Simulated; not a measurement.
## BiTe: field gradients at two levels of theory

Cell: a COD entry, ions relaxed with PBE at fixed cell.

Space group P-3m1 (No. 164); a = 4.4220, c = 24.0500 Å, γ = 120.00°.

```
site  Wyckoff  site symmetry       x       y       z
 Bi1       2c            3m.  0.0000  0.0000  0.1248
 Bi3       2d            3m.  0.3333  0.6667  0.2916
 Bi5       2d            3m.  0.6667  0.3333  0.4650
 Te7       2d            3m.  0.3333  0.6667  0.0536
 Te9       2d            3m.  0.6667  0.3333  0.2087
Te11       2c            3m.  0.0000  0.0000  0.3636
```

One atom of each set is listed.

First run. Method: Kohn–Sham DFT, PBE, plane waves and PAW, scalar-relativistic, 420 eV cutoff, Γ-centred 11×11×2 k-points, Fermi–Dirac smearing 0.05 eV.

| site | V_zz (10²¹ V/m²) | η |
| --- | --- | --- |
| Bi1 | 0.77 | 0.00 |
| Bi3 | 2.62 | 0.00 |
| Bi5 | 6.26 | 0.00 |
| Te7 | -1.35 | 0.00 |
| Te9 | 8.10 | 0.00 |
| Te11 | 0.40 | 0.00 |

Second run. The same atoms and settings, except that the functional is PBEsol.

Problem. Given the first result, estimate the second.

Solution. 

```csv
site,V_zz,η,change of V_zz
Bi1,0.78,0.00,+0.01
Bi3,2.57,0.00,-0.05
Bi5,6.63,0.00,+0.37
Te7,-1.16,0.00,+0.19
Te9,7.96,0.00,-0.14
Te11,0.49,0.00,+0.09
```

The largest change of V_zz is on Bi5, from 6.26 to 6.63. In per cent, |V_zz| changes by -2 to +6 on Bi, -14 to -2 on Te (all sites that start above 0.5).

Spin–orbit coupling is left out, which by the program's warning shifts gradients at and beside heavy atoms such as Bi by some per cent, and by up to a factor of two.
For the first run: With a gap of 0.16 eV under a smearing of 0.05 eV the band edges are partly filled, so small gradients can hang on the smearing and the k-mesh.
For the second run: With a gap of 0.15 eV under a smearing of 0.05 eV the band edges are partly filled, so small gradients can hang on the smearing and the k-mesh.

Time and hardware: of two timed runs behind this (inputs of 12 atoms), the shorter took 34 s of wall time and the longer 1.8 min, on 4 threads of Intel Xeon Platinum 8259CL (Skylake/Cascade Lake). Launch command: `dft run input.yaml --threads 4 --pin off --max-ram 8192MiB --backend cpu --events-out ev --progress --plain --runs-dir out`. The hosts were shared with other jobs. The program was a development build.
